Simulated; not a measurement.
**HSE06 gap against LDA gap: a fit and a prediction**

Computed values for 14 crystals follow; one value of HSE06 gap is withheld.

Where the numbers come from: the LDA gap: LDA, on the measured cell; the HSE06 gap: HSE06, on the measured cell.

Over 15 meV/atom above the lowest phase of their formula at hand: BN (79 meV/atom, r²SCAN), α-Ga2O3 (18 meV/atom, r²SCAN). Spin–orbit coupling is left out unless named; in separate runs it moves the gap by CdTe −0.26 eV (r²SCAN), BaHfO3 −0.09 eV (r²SCAN); it moves the gap of MoTe2, GaP, α-Ga2O3, SrO by under 0.05 eV.

| crystal | LDA gap (eV) | HSE06 gap (eV) |
|---|---|---|
| CaO (rock salt) | 3.49 | 5.31 |
| 3C-SiC | 1.32 | 2.23 |
| α-cristobalite SiO2 | 5.52 | 7.56 |
| MoTe2 (P6₃/mmc) | 0.68 | 1.11 |
| KMgF3 (cubic perovskite) | 6.96 | 9.55 |
| TiO2 (anatase) | 2.01 | 3.61 |
| CdTe (zinc blende) | 0.51 | 1.63 |
| BaHfO3 (cubic perovskite) | 3.51 | 5.19 |
| MgO (rock salt) | 4.69 | 6.52 |
| GaP (zinc blende) | 1.44 | 2.26 |
| ZnS (zinc blende) | 1.85 | 3.32 |
| BN (wurtzite) | 4.99 | ___ |
| α-Ga2O3 | 2.81 | 4.65 |
| SrO (rock salt) | 3.16 | 4.79 |

Problem. Use the 13 complete rows to fit a straight line of HSE06 gap on LDA gap, then estimate HSE06 gap for BN.

Solution. Means: x̄ = 2.919, ȳ = 4.441. Sums of products about the means: Sxx = 44.51, Sxy = 56.38. Slope k = 56.38/44.51 = 1.27; intercept c = 4.441 − (1.27) × 2.919 = 0.734; r² = 0.99. For BN, x = 4.99, so y = 0.734 + (1.27) × 4.99 = 7.071, or 7.07 eV.

The calculation gives 6.54 eV, 7 % below the estimate. The fitted rows scatter by 0.27 eV (standard error of the fit), so this miss is up to twice the scatter; the row farthest from the line is MoTe2. The usual reason for the trend: both levels see the same bonding; the dearer one adds an opening that grows slowly with the gap. The line is a summary of these rows, no law.

Where several phases of a formula are at hand, those over 0.1 eV/atom above the lowest were not drawn (by r²SCAN where it compared them, else by the largest value; a layered or molecular lowest phase counts only with a dispersion term); other phases could lie lower still. Crystals of Pb, Bi, Tl or Hg, those whose gap spin–orbit coupling moves by over 0.3 eV, and those of Te, I or Sb with no such test at hand were not drawn. The rows are a sample with a lean to familiar crystals, kept because the fitted rows follow a line with r² over 0.75 in the expected sense, which many samples do not; the withheld row is never an end of the range. Limits of the draw: first gap over 0.2 eV; no magnets, V to Ni, Ru, Rh, Os or Ir; no unfamiliar magnets, and cubic perovskites only if shown or known to be stable. As a rule kept out of such tables: 4f compounds, open-shell compounds run without a Hubbard term, cells found unstable in the tests at hand, cells close to a higher symmetry, and runs set to a pressure or over 12 % in volume from the crystal's fullest run.
